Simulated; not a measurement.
Input:

Input:
```yaml
crystal:
  lattice:
    - [3.9854155271, 0.0, 0.0]
    - [-1.9927077635, 3.4514710911, 0.0]
    - [0.0, 0.0, 7.1625190191]
  atoms:
    - { symbol: Ga, position: [0.0, 0.0, 0.0] }
    - { symbol: Ga, position: [0.0, 0.0, 0.5] }
    - { symbol: Sb, position: [0.3333333333, 0.6666666667, 0.25] }
    - { symbol: Sb, position: [0.6666666667, 0.3333333333, 0.75] }
kpoints:
  mp_grid: { grid: [12, 12, 6] }
basis: { xc_grid: 2 }
hamiltonian:
  xc: pbe
  pseudopotentials: { kind: paw }
scf:
  occupations: { method: gaussian, width: 0.05 }
relax:
  f_tol: 0.01
  max_steps: 60
  cell: { stress_tol: 0.008 }
output: { eigenvalues: true }
```

Output (shortened):

```
Pseudopotential: Ga, paw, valence charge 13
Pseudopotential: Sb, paw, valence charge 15
Functional definition: PBE
Crystal: 4 atoms, lattice volume = 98.524 Å³
Basis set: ecut = 420 eV, 1943 PW (Γ), exchange–correlation on 54×54×96 points (8 copies of the dense FFT grid, shifted against one another)
Bands: 34, of which v1, the nominal top of the filled ones, is band 28 counted from 1 (27 counted from 0)
Symmetry: 24 space group operations
Space group: P63/mmc (ITA 194), of the structure as read, at distance tolerance 4.6e-5 Å
k-points: 76 of 864
SCF iter   1: F=—  HF=-20534.781249 eV  |F-HF|=—  |Δ(HF+E_count)|=         —  Δρ=1.73e-3  dr2=2.47e-3  ethr=1.77e-3  ⟨swp⟩=6.4  Hψ=10584  notcnv=0
preconditioner: auto → Kerker (q_TF=auto, 2.483 Å⁻¹)
SCF iter   2: F=—  HF=-20534.779371 eV  |F-HF|=—  |Δ(HF+E_count)|=   1.88e-3  Δρ=1.11e-3  dr2=1.41e-3  ethr=4.42e-6  ⟨swp⟩=2.0  Hψ=5305  notcnv=0  defer=4
SCF iter   3: F=—  HF=-20534.779512 eV  |F-HF|=—  |Δ(HF+E_count)|=   1.41e-4  Δρ=4.66e-4  dr2=2.04e-4  ethr=2.52e-6  ⟨swp⟩=3.0  Hψ=4607  notcnv=0  defer=4
SCF iter   4: F=—  HF=-20534.779504 eV  |F-HF|=—  |Δ(HF+E_count)|=   7.79e-6  Δρ=1.91e-4  dr2=2.70e-5  ethr=3.64e-7  ⟨swp⟩=2.0  Hψ=3823  notcnv=0  defer=4
SCF iter   5: F=—  HF=-20534.779480 eV  |F-HF|=—  |Δ(HF+E_count)|=   2.44e-5  Δρ=1.42e-4  dr2=1.14e-5  ethr=4.81e-8  ⟨swp⟩=2.8  Hψ=4871  notcnv=0  defer=4
SCF iter   6: F=—  HF=-20534.779476 eV  |F-HF|=—  |Δ(HF+E_count)|=   3.68e-6  Δρ=2.33e-5  dr2=1.01e-6  ethr=2.04e-8  ⟨swp⟩=2.0  Hψ=4579  notcnv=0  defer=4
SCF iter   7: F=—  HF=-20534.779476 eV  |F-HF|=—  |Δ(HF+E_count)|=   1.89e-7  Δρ=1.74e-5  dr2=1.77e-7  ethr=1.81e-9  ⟨swp⟩=2.0  Hψ=3060  notcnv=0  defer=4
SCF iter   8: F=-20534.779476 eV  HF=-20534.779476 eV  |F-HF|=2.25e-8  |Δ(HF+E_count)|=   4.99e-8  Δρ=5.60e-6  dr2=1.96e-8  ethr=1.79e-10  ⟨swp⟩=7.8  Hψ=10409  notcnv=0
SCF 1 converged in 8 iterations: F = -20534.779476 eV  dr2 = 1.96e-8
relax step   1: F+E_penalty+E_count = -20534.77947604 eV  Δ(F+E_penalty+E_count) = +0.000e0 eV  max|allowed force component| = 1.041e-16 eV/Å  Δτ_max = 0.0000 Å  P = -0.227 GPa  Ω = 98.524 Å³  (8 SCF iters, dr2 threshold 1.00e-7 eV, accepted)
Crystal: 4 atoms, lattice volume = 97.592 Å³
Basis set: ecut = 420 eV, 1921 PW (Γ), exchange–correlation on 54×54×96 points (8 copies of the dense FFT grid, shifted against one another)
iter 1 solved again at ethr=5.36e-7 eV; its pass at ethr=3.10e-3 eV (dr2=3.00e-4 eV) is discarded
SCF iter   1: F=—  HF=-20534.785702 eV  |F-HF|=—  |Δ(HF+E_count)|=         —  Δρ=6.65e-4  dr2=3.04e-4  ethr=5.36e-7  ⟨swp⟩=2.1  Hψ=15243  notcnv=0
preconditioner: auto → Resta (q_TF=auto, 2.487 Å⁻¹)
SCF iter   2: F=—  HF=-20534.785722 eV  |F-HF|=—  |Δ(HF+E_count)|=   1.96e-5  Δρ=4.04e-4  dr2=1.17e-4  ethr=5.36e-7  ⟨swp⟩=1.0  Hψ=2584  notcnv=0
SCF iter   3: F=—  HF=-20534.785746 eV  |F-HF|=—  |Δ(HF+E_count)|=   2.39e-5  Δρ=5.90e-5  dr2=2.29e-6  ethr=2.08e-7  ⟨swp⟩=3.0  Hψ=4006  notcnv=0
SCF iter   4: F=—  HF=-20534.785745 eV  |F-HF|=—  |Δ(HF+E_count)|=   1.36e-6  Δρ=2.51e-5  dr2=7.68e-7  ethr=7.14e-10  ⟨swp⟩=7.1  Hψ=12839  notcnv=0
SCF iter   5: F=-20534.785745 eV  HF=-20534.785745 eV  |F-HF|=3.60e-8  |Δ(HF+E_count)|=   1.03e-8  Δρ=7.31e-6  dr2=6.17e-8  ethr=7.14e-10  ⟨swp⟩=5.7  Hψ=9939  notcnv=0
SCF 2 converged in 5 iterations: F = -20534.785745 eV  dr2 = 6.17e-8
relax step   2: F+E_penalty+E_count = -20534.78574455 eV  Δ(F+E_penalty+E_count) = -6.269e-3 eV  max|allowed force component| = 1.850e-16 eV/Å  Δτ_max = 0.0000 Å  P = +0.165 GPa  Ω = 97.592 Å³  energy of the carried Pulay correction = +2.309e-4 eV  (5 SCF …
Crystal: 4 atoms, lattice volume = 97.926 Å³
iter 1 solved again at ethr=1.17e-8 eV; its pass at ethr=3.10e-3 eV (dr2=6.57e-6 eV) is discarded
SCF iter   1: F=—  HF=-20534.785818 eV  |F-HF|=—  |Δ(HF+E_count)|=         —  Δρ=7.14e-5  dr2=5.30e-6  ethr=1.17e-8  ⟨swp⟩=3.2  Hψ=14479  notcnv=0
preconditioner: auto → Resta (q_TF=auto, 2.486 Å⁻¹)
SCF iter   2: F=—  HF=-20534.785814 eV  |F-HF|=—  |Δ(HF+E_count)|=   4.56e-6  Δρ=4.43e-5  dr2=1.90e-6  ethr=9.47e-9  ⟨swp⟩=1.1  Hψ=2593  notcnv=0
SCF iter   3: F=—  HF=-20534.785814 eV  |F-HF|=—  |Δ(HF+E_count)|=   3.58e-7  Δρ=7.76e-6  dr2=7.56e-8  ethr=3.40e-9  ⟨swp⟩=2.0  Hψ=2953  notcnv=0
SCF iter   4: F=-20534.785814 eV  HF=-20534.785814 eV  |F-HF|=1.39e-8  |Δ(HF+E_count)|=   3.03e-8  Δρ=3.33e-6  dr2=1.20e-8  ethr=1.23e-10  ⟨swp⟩=5.3  Hψ=9518  notcnv=0
SCF 3 converged in 4 iterations: F = -20534.785814 eV  dr2 = 1.20e-8
relax step   3: F+E_penalty+E_count = -20534.78581415 eV  Δ(F+E_penalty+E_count) = -6.960e-5 eV  max|allowed force component| = 1.365e-16 eV/Å  Δτ_max = 0.0000 Å  P = -0.017 GPa  Ω = 97.926 Å³  energy of the carried Pulay correction = +1.469e-4 eV  (4 SCF …
Crystal: 4 atoms, lattice volume = 97.895 Å³
iter 1 solved again at ethr=6.37e-11 eV; its pass at ethr=3.10e-3 eV (dr2=3.57e-8 eV) is discarded
SCF iter   1: F=—  HF=-20534.785828 eV  |F-HF|=—  |Δ(HF+E_count)|=         —  Δρ=7.53e-6  dr2=5.13e-8  ethr=6.37e-11  ⟨swp⟩=3.0  Hψ=14510  notcnv=0
preconditioner: auto → Resta (q_TF=auto, 2.486 Å⁻¹)
SCF iter   2: F=—  HF=-20534.785824 eV  |F-HF|=—  |Δ(HF+E_count)|=   4.62e-6  Δρ=4.12e-6  dr2=1.19e-8  ethr=6.37e-11  ⟨swp⟩=2.0  Hψ=4087  notcnv=0
SCF iter   3: F=—  HF=-20534.785824 eV  |F-HF|=—  |Δ(HF+E_count)|=  6.55e-10  Δρ=1.94e-6  dr2=2.26e-9  ethr=2.12e-11  ⟨swp⟩=2.0  Hψ=3552  notcnv=0
SCF iter   4: F=-20534.785824 eV  HF=-20534.785824 eV  |F-HF|=7.28e-12  |Δ(HF+E_count)|=  1.02e-10  Δρ=3.80e-7  dr2=1.34e-10  ethr=1.37e-12  ⟨swp⟩=5.0  Hψ=8913  notcnv=0
SCF 4 converged in 4 iterations: F = -20534.785824 eV  dr2 = 1.34e-10
relax step   4: F+E_penalty+E_count = -20534.78582386 eV  Δ(F+E_penalty+E_count) = -9.714e-6 eV  max|allowed force component| = 1.897e-16 eV/Å  Δτ_max = 0.0000 Å  P =  0.000 GPa  Ω = 97.895 Å³  energy of the carried Pulay correction = +1.549e-4 eV  (4 SCF …
Crystal: 4 atoms, lattice volume = 97.895 Å³
Basis set: ecut = 420 eV, 1921 PW (Γ), exchange–correlation on 54×54×100 points (8 copies of the dense FFT grid, shifted against one another)
iter 1 solved again at ethr=3.09e-7 eV; its pass at ethr=3.10e-3 eV (dr2=1.73e-4 eV) is discarded
SCF iter   1: F=—  HF=-20534.785430 eV  |F-HF|=—  |Δ(HF+E_count)|=         —  Δρ=1.65e-4  dr2=5.93e-7  ethr=3.09e-7  ⟨swp⟩=3.4  Hψ=16978  notcnv=0
preconditioner: auto → Resta (q_TF=auto, 2.486 Å⁻¹)
SCF iter   2: F=—  HF=-20534.785599 eV  |F-HF|=—  |Δ(HF+E_count)|=   1.69e-4  Δρ=8.33e-5  dr2=1.64e-7  ethr=1.06e-9  ⟨swp⟩=2.6  Hψ=4641  notcnv=0
SCF iter   3: F=—  HF=-20534.785656 eV  |F-HF|=—  |Δ(HF+E_count)|=   5.69e-5  Δρ=5.86e-6  dr2=3.84e-9  ethr=2.92e-10  ⟨swp⟩=2.0  Hψ=3388  notcnv=0
SCF iter   4: F=—  HF=-20534.785656 eV  |F-HF|=—  |Δ(HF+E_count)|=   2.17e-7  Δρ=5.06e-7  dr2=2.12e-10  ethr=6.86e-12  ⟨swp⟩=2.0  Hψ=3935  notcnv=0
SCF iter   5: F=—  HF=-20534.785656 eV  |F-HF|=—  |Δ(HF+E_count)|=  1.31e-10  Δρ=2.01e-7  dr2=2.65e-11  ethr=1.00e-12  ⟨swp⟩=2.0  Hψ=3252  notcnv=0
SCF iter   6: F=-20534.785656 eV  HF=-20534.785656 eV  |F-HF|=7.28e-12  |Δ(HF+E_count)|=  4.37e-11  Δρ=5.30e-8  dr2=7.90e-13  ethr=1.00e-12  ⟨swp⟩=5.0  Hψ=12142  notcnv=0
SCF 5 converged in 6 iterations: F = -20534.785656 eV  dr2 = 7.90e-13
relax step   5: F+E_penalty+E_count = -20534.78565638 eV  Δ(F+E_penalty+E_count) = +1.675e-4 eV  max|allowed force component| = 2.012e-16 eV/Å  Δτ_max = 0.0000 Å  P = +0.000 GPa  Ω = 97.895 Å³  stress off target by 1.93e-3 GPa  SCF on the basis re-selected at …
basis re-selected at this cell: Δ(F+E_penalty+E_count) = +1.675e-4 eV, ΔP = +0.000 GPa vs the last step
the relaxation is at rest under the 24 symmetry operations that the run kept from its start: a minimum is not shown …
SCF converged after 6 iterations
Free energy (F): -20534.785656 eV
Harris-Foulkes:  -20534.785656 eV  (|F-HF|=7.28e-12)
Internal energy: -20534.784634 eV  (E = F + TS)
E sigma→0 (E₀):  -20534.785145 eV
Entropy (-TS):   -0.001022 eV (-0.256 meV/atom)
Fermi energy:    9.550117 eV
--- Per-component energies (eV) ---
  E_band       = -410.384922
  E_kinetic    = 642.762418
  E_local      = -6853.928490  (includes V_loc(G=0)·N_el)
  E_nonlocal   = 1570.459309
  E_hartree    = 3171.350866
  E_xc         = -414.787212
  E_vxc        = -307.825396  (∫ρ·V_xc dr)
  E_paw        = -13124.285119  (= ΣΔE_a)
  E_vpaw       = -1804.554249  (= ΣTr[D̂ρ^β])
  E_aug_tail   = -0.000215  (compensation charges beyond the density's cutoff)
  E_ewald      = -5526.356191
  E_smearing   = -0.001022  (= −TS)
  E_closure    = 0.000000  (closes the sum)
  Σ components = -20534.785656   (vs F -20534.785656, Δ=0.00e0)
  [band-id]    e_kinetic+e_local+e_nonlocal+2·e_hartree+e_vxc+e_vpaw+e_augmentation_tail = -410.384891   (vs E_band -410.384922, Δ=3.11e-5)
--- Forces (eV/Å), atoms counted from 1 ---
  atom   1  Ga     0.00000000     0.00000000     0.00000000
  atom   2  Ga     0.00000000     0.00000000     0.00000000
  atom   3  Sb     0.00000000     0.00000000     0.00000000
  atom   4  Sb     0.00000000     0.00000000     0.00000000
  max |Σ_I F_I| component: 1.85e-17 eV/Å
--- Stress (GPa, compression-positive) ---
        0.001064       0.000000       0.000000
        0.000000       0.001064       0.000000
        0.000000       0.000000      -0.001929
  P = ⅓ Tr σ = 0.0001 GPa (0.001 kbar)
--- Band table (eV; the first three rows and the last of 76) ---
  k-point 0: bands = ["-19.2526", "-19.2526", "-19.2526", "-19.2526", "-19.2363", "-19.2363", "-19.2327", "-19.2327", "-19.2296", "-19.2266", "-5.1955", "-5.1955", "-5.1906", "-5.1736", "-5.1736", "-5.1584", "-5.1584", "-5.1484", "-5.1484", "-5.1401", …
  k-point 1: bands = ["-19.2526", "-19.2526", "-19.2526", "-19.2526", "-19.2361", "-19.2361", "-19.2330", "-19.2330", "-19.2294", "-19.2268", "-5.1939", "-5.1939", "-5.1870", "-5.1750", "-5.1750", "-5.1578", "-5.1578", "-5.1492", "-5.1492", "-5.1433", …
  k-point 2: bands = ["-19.2527", "-19.2527", "-19.2526", "-19.2526", "-19.2354", "-19.2354", "-19.2336", "-19.2336", "-19.2289", "-19.2274", "-5.1898", "-5.1898", "-5.1788", "-5.1788", "-5.1775", "-5.1562", "-5.1562", "-5.1523", "-5.1512", "-5.1512", …
  k-point 75: bands = ["-19.2463", "-19.2463", "-19.2446", "-19.2446", "-19.2388", "-19.2388", "-19.2387", "-19.2387", "-19.2201", "-19.2201", "-5.2146", "-5.2146", "-5.1946", "-5.1946", "-5.1521", "-5.1521", "-5.1493", "-5.1493", "-5.1490", "-5.1490", …
--- Relaxed structure (4 steps of the walk, 4 accepted, 1 SCFs on fresh bases) ---
  F+E_penalty+E_count = -20534.78565638 eV   max|allowed force component| = 2.012e-16 eV/Å   (the final SCF, on the basis selected at the relaxed cell)
  cell:  # Å, volume = 97.8946 Å³
    - [3.946947692927099, -2.8588887653608143e-11, 0.0]
    - [-1.9734738464387909, 3.418156969497544, 0.0]
    - [0.0, 0.0, 7.256136113121118]
  atoms:
    - { symbol: Ga, position: [0.0, 0.0, 0.0] }
    - { symbol: Ga, position: [0.0, 0.0, 0.5] }
    - { symbol: Sb, position: [0.33333333333333337, 0.6666666666666669, 0.25] }
    - { symbol: Sb, position: [0.6666666666666667, 0.33333333333333337, 0.7500000000000001] }
```

Cost: about 50 core-seconds (a rough figure) on shared cores.

Space group P6_3/mmc (NiAs type). The start of the workflow was typed in or built on a structure type; neither database checked (COD, Materials Project) lists it. It is not the phase usual at ambient conditions (space group No. 216). The PBE relaxation kept the symmetry of its start; its stability against distortions is not shown here. Scalar-relativistic: spin–orbit coupling is off unless named, which matters more the heavier the elements.

Potentials: the later of the program's two PAW sets.

The program is a plane-wave DFT code.
